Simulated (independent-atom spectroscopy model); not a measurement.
X-ray reflectivity of Cu / AlAs / GaN

Model calculation of the specular X-ray reflectivity by Parratt recursion with Névot-Croce roughness and Henke factors; no beam divergence or background; θ is the grazing angle of incidence, not 2θ. Photon energy 8047.8 eV; layers from the top.

| layer | density (g/cm³) | thickness (nm) | roughness of its top (nm) |
| --- | --- | --- | --- |
| Cu | 7.84 | 11.1 | 0.67 |
| AlAs | 3.55 | 14.2 | 0.39 |
| GaN | 6.15 | substrate | 0.81 |

| θ (°) | log₁₀ R |
| --- | --- |
| 0.09 | -0.01 |
| 0.13 | -0.01 |
| 0.17 | -0.01 |
| 0.21 | -0.01 |
| 0.25 | -0.02 |
| 0.29 | -0.04 |
| 0.33 | -0.04 |
| 0.37 | -0.20 |
| 0.41 | -0.57 |
| 0.45 | -0.77 |
| 0.49 | -1.15 |
| 0.53 | -2.46 |
| 0.57 | -2.08 |
| 0.61 | -1.74 |
| 0.65 | -1.89 |
| 0.69 | -2.04 |
| 0.73 | -2.01 |
| 0.77 | -2.11 |
| 0.81 | -2.55 |
| 0.85 | -3.82 |
| 0.89 | -3.41 |
| 0.93 | -3.03 |
| 0.97 | -3.07 |
| 1.01 | -3.01 |
| 1.05 | -2.86 |
| 1.09 | -2.87 |
| 1.13 | -3.11 |
| 1.17 | -3.65 |
| 1.21 | -4.57 |
| 1.25 | -4.63 |
| 1.29 | -4.48 |
| 1.33 | -4.10 |
| 1.37 | -3.73 |
| 1.41 | -3.60 |
| 1.45 | -3.66 |
| 1.49 | -3.90 |
| 1.53 | -4.27 |
| 1.57 | -4.69 |
| 1.61 | -5.30 |
| 1.65 | -6.16 |
| 1.69 | -4.91 |
| 1.73 | -4.51 |
| 1.77 | -4.39 |
| 1.81 | -4.44 |
| 1.85 | -4.57 |
| 1.89 | -4.74 |
| 1.93 | -4.96 |
| 1.97 | -5.30 |
| 2.01 | -5.74 |
| 2.05 | -5.65 |

The reflectivity stays below one half from 0.41° on. Away from its ends the grid shows 7 minima deeper than 0.02 in log₁₀ R, and log₁₀ R is -5.7 at 2.05°.
